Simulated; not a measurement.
Input file for the program:

Input:
```yaml
crystal:
  lattice:
    - [-2.1101795418, 2.1101795418, 5.0764445048]
    - [2.1101795418, -2.1101795418, 5.0764445048]
    - [2.1101795418, 2.1101795418, -5.0764445048]
  atoms:
    - { symbol: La, position: [0.0, 0.0, 0.0] }
    - { symbol: Cu, position: [0.25, 0.75, 0.5] }
    - { symbol: Cu, position: [0.75, 0.25, 0.5] }
    - { symbol: Ge, position: [0.6255137684, 0.6255137684, 0.0] }
    - { symbol: Ge, position: [0.3744862316, 0.3744862316, 0.0] }
kpoints:
  mp_grid: { grid: [14, 14, 14] }
  band_path:
    path:
      - [[0.0, 0.0, 0.0], [0.0, 0.0, 0.5], [0.25, 0.25, 0.25], [0.0, 0.5, 0.0], [0.0, 0.0, 0.0], [0.5, 0.5, -0.5], [0.2931975921, 0.7068024079, -0.2931975921]]  # Γ-X-P-N-Γ-M-S
      - [[-0.2931975921, 0.2931975921, 0.2931975921], [0.0, 0.0, 0.0]]  # S_0-Γ
      - [[0.0, 0.0, 0.5], [-0.0863951842, 0.0863951842, 0.5]]  # X-R
      - [[0.5, 0.5, -0.0863951842], [0.5, 0.5, -0.5]]  # G-M
    npoints: 12
hamiltonian:
  xc: r2scan
  pseudopotentials: { kind: paw }
scf:
  n_extra_bands: 10
  convergence: { dr2_threshold: 0.0000000001 }
  occupations: { method: gaussian, width: 0.05 }
checkpoint: { write: metal.run }
output:
  forces: true
  stress: true
  eigenvalues: true
  cutoff_correction: 700 eV
  dos:
    e_range: [-15.0, 12.0]
    de: 0.05
    nscf_kmesh: { grid: [21, 21, 21] }
    projected: { site_lists: { cell: [Cu, Ge, La] } }
```

Output (shortened):

```
La: projections on atomic orbitals take those of the free atom [Kr 4d10] 4f0 5s2 5p6 5d1 6s2, of charge +0.00 (hamiltonian.pseudopotentials.projection_atoms) …
Pseudopotential: La, paw, valence charge 11
Pseudopotential: Cu, paw, valence charge 19
Pseudopotential: Ge, paw, valence charge 14
Functional definition: r2SCAN
Crystal: 5 atoms, lattice volume = 90.419 Å³
Basis set: ecut = 500 eV, 2323 PW (Γ), exchange–correlation on 180×180×180 points (64 copies of the dense FFT grid, shifted against one another)
Bands: 49, of which v1, the nominal top of the filled ones, is band 39 counted from 1 (38 counted from 0)
Symmetry: 16 space group operations
Space group: I4/mmm (ITA 139), of the structure as read, at distance tolerance 4.5e-5 Å
k-points: 244 of 2744
SCF iter   1: F=—  HF=-28135.981919 eV  |F-HF|=—  |Δ(HF+E_count)|=         —  Δρ=2.75e-2  dr2=5.73e-1  dr2_τ=9.08e-3  ethr=1.77e-3  ⟨swp⟩=6.0  Hψ=39748  notcnv=0  defer=45
preconditioner: auto → Kerker (q_TF=auto, 2.656 Å⁻¹)
SCF iter   2: F=—  HF=-28136.028727 eV  |F-HF|=—  |Δ(HF+E_count)|=   4.68e-2  Δρ=1.71e-2  dr2=1.52e-1  dr2_τ=3.31e-3  ethr=7.44e-4  ⟨swp⟩=2.7  Hψ=20340  notcnv=0  defer=674
SCF iter   3: F=—  HF=-28135.981991 eV  |F-HF|=—  |Δ(HF+E_count)|=   4.67e-2  Δρ=7.70e-3  dr2=8.40e-2  dr2_τ=2.75e-4  ethr=1.98e-4  ⟨swp⟩=2.0  Hψ=22480  notcnv=0  defer=674
SCF iter   4: F=—  HF=-28135.967738 eV  |F-HF|=—  |Δ(HF+E_count)|=   1.43e-2  Δρ=1.79e-3  dr2=8.35e-3  dr2_τ=8.32e-5  ethr=1.09e-4  ⟨swp⟩=2.2  Hψ=15968  notcnv=0  defer=624
SCF iter   5: F=—  HF=-28135.967245 eV  |F-HF|=—  |Δ(HF+E_count)|=   4.93e-4  Δρ=1.42e-3  dr2=1.93e-3  dr2_τ=1.28e-5  ethr=1.08e-5  ⟨swp⟩=2.3  Hψ=17845  notcnv=0  defer=624
SCF iter   6: F=—  HF=-28135.967309 eV  |F-HF|=—  |Δ(HF+E_count)|=   6.35e-5  Δρ=4.56e-4  dr2=4.31e-4  dr2_τ=9.42e-7  ethr=2.51e-6  ⟨swp⟩=2.0  Hψ=17007  notcnv=0  defer=624
SCF iter   7: F=—  HF=-28135.967285 eV  |F-HF|=—  |Δ(HF+E_count)|=   2.35e-5  Δρ=2.31e-4  dr2=3.31e-5  dr2_τ=2.12e-7  ethr=5.59e-7  ⟨swp⟩=2.0  Hψ=16143  notcnv=0  defer=624
SCF iter   8: F=—  HF=-28135.967288 eV  |F-HF|=—  |Δ(HF+E_count)|=   3.08e-6  Δρ=7.33e-5  dr2=1.21e-5  dr2_τ=1.07e-7  ethr=4.30e-8  ⟨swp⟩=2.0  Hψ=16770  notcnv=0  defer=624
SCF iter  14: F=-28135.967237 eV  HF=-28135.967237 eV  |F-HF|=7.28e-12  |Δ(HF+E_count)|=  7.28e-12  Δρ=1.30e-7  dr2=1.99e-11  dr2_τ=2.46e-13  ethr=1.00e-12  ⟨swp⟩=9.1  Hψ=47224  notcnv=0
SCF 1 converged in 14 iterations: F = -28135.967237 eV  dr2 = 1.99e-11
NSCF: frozen V_eff on 112 k-points
NSCF: frozen V_eff on 726 k-points
SCF converged after 14 iterations
Free energy (F): -28135.967237 eV
Harris-Foulkes:  -28135.967237 eV  (|F-HF|=7.28e-12)
Internal energy: -28135.965064 eV  (E = F + TS)
E sigma→0 (E₀):  -28135.966150 eV
Entropy (-TS):   -0.002173 eV (-0.435 meV/atom)
Estimated correction to a cutoff of 700 eV: -0.006861 eV
Fermi energy:    13.525917 eV
--- Per-component energies (eV) ---
  E_band       = -1092.635649
  E_kinetic    = 1015.376124
  E_local      = -15460.168547  (includes V_loc(G=0)·N_el)
  E_nonlocal   = 1724.387172
  E_hartree    = 6919.668114
  E_xc         = -439.992963
  E_vxc        = -548.552367  (∫ρ·V_xc dr)
  E_paw        = -12862.380857  (= ΣΔE_a)
  E_vpaw       = -1696.971668  (= ΣTr[D̂ρ^β])
  E_aug_tail   = 0.000342  (compensation charges beyond the density's cutoff)
  E_vtau       = 33.957527  (kinetic-family band-sum trace: ∫τ·v_τ [+ j·A + Jᵃ·Aᵃ] dr)
  E_ewald      = -9030.149212
  E_core_change = -2.705235  (= ΣΔE_core)
  E_smearing   = -0.002173  (= −TS)
  E_closure    =  0.000000  (closes the sum)
  Σ components = -28135.967237   (vs F -28135.967237, Δ=0.00e0)
  [band-id]    e_kinetic+e_local+e_nonlocal+2·e_hartree+e_vxc+e_vpaw+e_augmentation_tail+e_vtau = -1092.635189   (vs E_band -1092.635649, Δ=4.59e-4)
--- Forces (eV/Å), atoms counted from 1 ---
  atom   1  La     0.00000000     0.00000000     0.00000000
  atom   2  Cu     0.00000000     0.00000000     0.00000000
  atom   3  Cu     0.00000000     0.00000000     0.00000000
  atom   4  Ge     0.00000000     0.00000000     0.00046660
  atom   5  Ge     0.00000000     0.00000000    -0.00046660
  max |Σ_I F_I| component: 1.39e-17 eV/Å
--- Stress (GPa, compression-positive) ---
       -0.000496       0.000000       0.000000
        0.000000      -0.000496       0.000000
        0.000000       0.000000       0.001996
  P = ⅓ Tr σ = 0.0003 GPa (0.003 kbar)
--- Band table (eV; the first three rows and the last of 244) ---
  k-point 0: bands = ["-103.3280", "-103.3271", "-59.1625", "-59.1611", "-59.1441", "-59.1441", "-59.1361", "-59.1361", "-20.1240", "-11.4171", "-11.3467", "-11.3467", "-11.2782", "-11.2782", "-11.2742", "-11.2675", "-11.2654", "-11.2506", "-11.2394", …
  k-point 1: bands = ["-103.3280", "-103.3272", "-59.1625", "-59.1612", "-59.1441", "-59.1437", "-59.1365", "-59.1361", "-20.1220", "-11.4171", "-11.3469", "-11.3468", "-11.2784", "-11.2780", "-11.2740", "-11.2671", "-11.2656", "-11.2508", "-11.2391", …
  k-point 2: bands = ["-103.3279", "-103.3272", "-59.1624", "-59.1613", "-59.1442", "-59.1425", "-59.1377", "-59.1360", "-20.1165", "-11.4171", "-11.3475", "-11.3470", "-11.2788", "-11.2773", "-11.2733", "-11.2661", "-11.2659", "-11.2514", "-11.2382", …
  k-point 243: bands = ["-103.3280", "-103.3271", "-59.1625", "-59.1611", "-59.1441", "-59.1441", "-59.1361", "-59.1361", "-20.1227", "-11.4197", "-11.3521", "-11.3521", "-11.2776", "-11.2724", "-11.2724", "-11.2642", "-11.2604", "-11.2555", "-11.2353", …
```

Cost: about 8 core-minutes (a rough figure) on shared cores.

The first step of the workflow began from a Materials Project structure, measured or hypothetical; the Crystallography Open Database copy checked does not list it. Its standing as an ambient phase is unchecked. Symmetry was held in the r²SCAN relaxation; whether a distortion lowers the energy is not shown. No spin polarisation was allowed. Scalar-relativistic: spin–orbit coupling is off unless named, which matters more the heavier the elements.

Potentials: the later of the program's two PAW sets.

The program is a plane-wave DFT code.
